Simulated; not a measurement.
An input:

Input:
```yaml
crystal:
  lattice:
    - [3.9813667854, 0.0, 0.0]
    - [-1.9906833927, 3.4479647779, 0.0]
    - [0.0, 0.0, 4.7708339513]
  atoms:
    - { symbol: Ca, position: [0.3333333333, 0.6666666667, 0.75] }
    - { symbol: O, position: [0.6666666667, 0.3333333333, 0.75] }
    - { symbol: Ca, position: [0.6666666667, 0.3333333333, 0.25] }
    - { symbol: O, position: [0.3333333333, 0.6666666667, 0.25] }
kpoints:
  mp_grid: { grid: [8, 8, 6] }
  band_path:
    path:
      - [[0.0, 0.0, 0.0], [0.5, 0.0, 0.0], [0.3333333333, 0.3333333333, 0.0], [0.0, 0.0, 0.0], [0.0, 0.0, 0.5], [0.5, 0.0, 0.5], [0.3333333333, 0.3333333333, 0.5], [0.0, 0.0, 0.5]]  # Γ-M-K-Γ-A-L-H-A
      - [[0.5, 0.0, 0.5], [0.5, 0.0, 0.0]]  # L-M
      - [[0.3333333333, 0.3333333333, 0.5], [0.3333333333, 0.3333333333, 0.0]]  # H-K
      - [VBM, CBM]
    npoints: 12
hamiltonian:
  xc: r2scan
  pseudopotentials: { paw: { folder: ./paw }, kind: paw }
scf:
  n_extra_bands: 8
  convergence: { dr2_threshold: 0.0000000001 }
  occupations: { method: fixed }
checkpoint: { write: static.run }
output:
  forces: true
  stress: true
  eigenvalues: true
  cutoff_correction: 700 eV
  dos:
    e_range: [-15.0, 12.0]
    de: 0.05
    nscf_kmesh: { grid: [12, 12, 9] }
    projected: { site_lists: { cell: [Ca, O] } }
```

Task: How many symmetry operations and irreducible k-points will the run report?

Result: 24 operations, 40 of 384 k-points.

Task: With a cutoff of 500 eV, how many plane waves at Γ?

Result: 1667.

It took roughly 40 core-seconds on shared server cores.

Space group P6_3/mmc. The start of the workflow was typed in or built on a structure type; the Crystallography Open Database copy checked does not list it. It is not the phase usual at ambient conditions (space group No. 225). The r²SCAN relaxation kept the symmetry of its start; its stability against distortions is not shown here.

Potentials: the earlier of the program's two PAW sets. The files were generated under PBE; for other functionals the program regenerates the frozen cores, and for LDA and PBEsol the local potential too.

The program is a plane-wave DFT code.
